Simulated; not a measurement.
Data:

HgS:
```
CELL_PARAMETERS angstrom
      4.20079     0.00000     0.00000
     -2.10039     3.63799     0.00000
      0.00000     0.00000     9.57356
ATOMIC_POSITIONS crystal
  Hg 0.73281 0.00000 0.66667
  Hg 0.00000 0.73281 0.33333
  Hg 0.26719 0.26719 0.00000
  S  0.48366 0.00000 0.16667
  S  0.00000 0.48366 0.83333
  S  0.51634 0.51634 0.50000
```

This is the r²SCAN+D4-relaxed structure. Cartesian axes are those of the cell as given.

Question: All from r²SCAN+D4 in a plane-wave PAW code, unless another level is named. Give the Poisson's ratio.

Answer: 0.24.

Question: What about the elastic constants (relaxed ions, GPa)?

Answer: C11 = 35.7, C12 = 9.0, C13 = 14.6, C14 = -8.3, C33 = 47.7, C44 = 17.7.

Question: And the highest zone-centre frequency (without LO–TO term)?

Answer: 343 cm^-1.

Space group P3_221. Symmetry was held in the r²SCAN+D4 relaxation; of distortions, only those at the zone centre were tested. Scalar-relativistic: spin–orbit coupling is off unless named, which matters more the heavier the elements.

Potentials: the later of the program's two PAW sets.
